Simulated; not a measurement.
InSe as a host for Ca

All numbers below come from DFT PBE+D3(BJ), scalar-relativistic, plane waves, PAW.

Cutoff 420 eV; k points 6×6×6 on the computed 4-atom cell (Γ-centred); Gaussian smearing, width 0.02 eV; no spin polarisation for the host; each changed cell takes a mesh and smearing chosen by its own gap and starts from the host's moments or customary ones, or runs without spin. Cells and atoms are relaxed to the nearest stationary point that keeps the symmetry of their start (forces under 0.02 to 0.04 eV/Å, stress under 0.1 to 0.2 GPa); energies are at zero smearing, without zero-point or thermal terms.

Relaxed host (gap on the mesh 0.70 eV):

```yaml
crystal:
  lattice:
    - [5.94673, -2.06971, 0.01645]
    - [5.94673, 2.06971, 0.01645]
    - [-1.60893, 0.00000, 4.19439]
  atoms:
    - { symbol: In, position: [0.88485, 0.88485, 0.01931] }
    - { symbol: In, position: [0.11515, 0.11515, 0.98069] }
    - { symbol: Se, position: [0.65275, 0.65275, 0.63328] }
    - { symbol: Se, position: [0.34725, 0.34725, 0.36672] }
```

Cases: (1) 1 Ca in a 1×1×1 repeat of the cell, at (0.500 0.500 0.000) in fractions of that repeat, 2.50 Å from the nearest atom of the relaxed host; (2) 1 Ca in a 1×1×2 repeat of the cell, at (0.500 0.500 0.000) in fractions of that repeat, 2.50 Å from the nearest atom of the relaxed host.

Q: Give the energy per Ca taken from Ca metal (negative: uptake is favourable), the mean voltage, the swelling and the final surroundings.

A:
```json
{"case": "1", "formula": "CaIn2Se2", "energy per Ca (eV)": "-1.99", "mean voltage (V)": "1.00", "ΔV (%)": "+37.7", "principal strains (%)": "+23.8 +19.2 -6.7", "nearest host atoms of the first Ca": "8 (InSe) from 2.91 Å", "gap (eV)": "0"}
{"case": "2", "formula": "CaIn4Se4", "energy per Ca (eV)": "-1.62", "mean voltage (V)": "0.81", "ΔV (%)": "+15.4", "principal strains (%)": "+19.7 +6.2 -9.2", "nearest host atoms of the first Ca": "8 (InSe) from 2.88 Å", "gap (eV)": "0"}
```

Each ion keeps what symmetry its start has, so a lower place off a symmetric site can be missed, above all for H.

Voltages count 2 electrons per Ca and hold for the ions inside the host, not for its break-up into other phases.

Relaxed structure of case 1, the lowest per ion:

```cif
data_structure
_symmetry_space_group_name_H-M 'C2/m'
_symmetry_Int_Tables_number 12
_cell_length_a 14.3699
_cell_length_b 4.9325
_cell_length_c 4.1940
_cell_angle_alpha 90.000
_cell_angle_beta 106.803
_cell_angle_gamma 90.000
_cell_volume 284.58
loop_
_atom_site_label
_atom_site_type_symbol
_atom_site_symmetry_multiplicity
_atom_site_Wyckoff_symbol
_atom_site_fract_x
_atom_site_fract_y
_atom_site_fract_z
_atom_site_occupancy
In1 In 4 i 0.84636 0.00000 0.84259 1
Se1 Se 4 i 0.64722 0.00000 0.64653 1
Ca1 Ca 2 b 0.00000 0.50000 0.00000 1
```

In CaIn2Se2, CaIn4Se4 a bond of the host changes by more than 0.6 Å or the volume by a third: the framework has rearranged or swollen or shrunk strongly, and the figure may no longer describe a topotactic step.

This form of InSe, the host, isn't the compound's usual structure.

Cost: 3 runs of about 9.8 core-minutes in all, on Arm Neoverse V1 (shared hosts).